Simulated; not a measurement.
# How far is this AlRu₇ from the hull?

Method: DFT PBE, scalar-relativistic, plane waves, PAW. All cells share a 420 eV cutoff and Γ-centred k meshes spaced about 0.3 Å⁻¹ or finer (0.25 for metals, 2π included). No spin polarisation.

The zero of energy is the elements' standard structures at the same level; no fitted shifts are applied.

These are static total energies at zero pressure.

The competitors are the elements and 6 reference phases of this chemical system (from databases or known types: Al13Ru4, Al2Ru, Al3Ru, Al3Ru2, Al6Ru, AlRu), relaxed at the same level; other known phases may be missing.

The candidate was reached from: a cell proposed by chemical analogy.

```cif
data_structure
_symmetry_space_group_name_H-M 'P-6m2'
_symmetry_Int_Tables_number 187
_cell_length_a 2.7420
_cell_length_b 2.7420
_cell_length_c 16.9755
_cell_angle_alpha 90.000
_cell_angle_beta 90.000
_cell_angle_gamma 120.000
_cell_volume 110.53
loop_
_atom_site_label
_atom_site_type_symbol
_atom_site_symmetry_multiplicity
_atom_site_Wyckoff_symbol
_atom_site_fract_x
_atom_site_fract_y
_atom_site_fract_z
_atom_site_occupancy
Al1 Al 1 a 0.00000 0.00000 0.00000 1
Ru1 Ru 2 h 0.33333 0.66667 0.62672 1
Ru2 Ru 1 b 0.00000 0.00000 0.50000 1
Ru3 Ru 2 h 0.33333 0.66667 0.87647 1
Ru4 Ru 2 g 0.00000 0.00000 0.75150 1
```

Question: Into what would it decompose?

Answer: Its formation energy is -0.083 eV/atom. The lowest competing mixture at this composition is this:

```csv
phase,space group,source,share of atoms,ΔE_f (eV/atom)
Ru,-,element,0.7500,0.000
AlRu,Pm-3m (No. 221),Materials Project,0.2500,-0.638
```

The mixture lies at -0.160 eV/atom, and the candidate lies 77 meV/atom above it (76 meV/atom from unrounded values). The candidate matches no cell in the subsets of the Crystallography Open Database and the Materials Project at hand. It is metastable at best. Phonons aren't part of this comparison.
